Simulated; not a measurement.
The computed numbers are results of PBE+U (U_eff = 3 eV on X's open shell), scalar-relativistic (collinear spin) in a plane-wave PAW code at 420 eV, Γ-centred 10×10×5 mesh, 0.05 eV Gaussian smearing. The datasets are the program's generated set soft_2.

A compound XS has these computed properties.

```json
{
  "Space group": "C2/m (No. 12)",
  "Conventional cell": "a = 6.888 Å, b = 3.992 Å, c = 3.998 Å, α = 90.00°, β = 125.34°, γ = 90.00°",
  "Volume": "22.42 Å³/atom",
  "Band gap": "zero (metallic)",
  "Density of states at the Fermi level": "0.63 states/(eV·atom)",
  "Magnetic state": "antiferromagnetic",
  "Site spin moments": "X 0.94, -0.94 μB",
  "Spin moment of the cell": "0.00 μB",
  "Bader charges": "X 1.60; S -1.60 e",
  "f electrons (orthogonalised atomic orbitals)": "X 1.67"
}
```

Sites: X on 2d, S on 2a.

**Question.** Which element is X?
A. Bi
B. Pa
C. Fr
D. At

**Answer.** B. X is Pa, so the compound is PaS.

The cell was built from a prototype; rock salt is the usual structure of such lanthanide and actinide compounds.

Open d and f shells can converge to several self-consistent states; this is the one that the run reached. Scalar-relativistic only: spin–orbit splittings of the heavy atoms' levels are missing. Site moments are of spin, integrated over atomic spheres. Outside insulating oxides and halides a U of this size tends to overlocalise the f electrons and swell the cell by several per cent or more; the magnetism that it makes in a metal isn't a prediction either.

Cost: the run behind this (4 atoms in its input, 3 SCF iterations) took 4.4 min of wall time on 2 threads (processor not recorded). The program was a development build.
